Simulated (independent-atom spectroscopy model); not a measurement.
Simulated: refractive index n = 1 − δ + i β from Henke atomic scattering factors, independent atoms; the tables cover 30 eV to 30 keV.

The intended calculation: YbCo₃B₂, density 9.49 g/cm³, photon energy 1486.7 eV.

Question: This was typed. What does the program do?

```yaml
formula: Yb2Co3B
density: 9.49   # g/cm3
photon_energy: 1486.7   # eV
```

Answer: It runs and returns δ = 4.515e-04, β = 1.373e-04. The atom counts were typed in reverse order, Yb₂Co₃B for YbCo₃B₂. The sound input gives δ = 5.504e-04 and β = 1.557e-04.
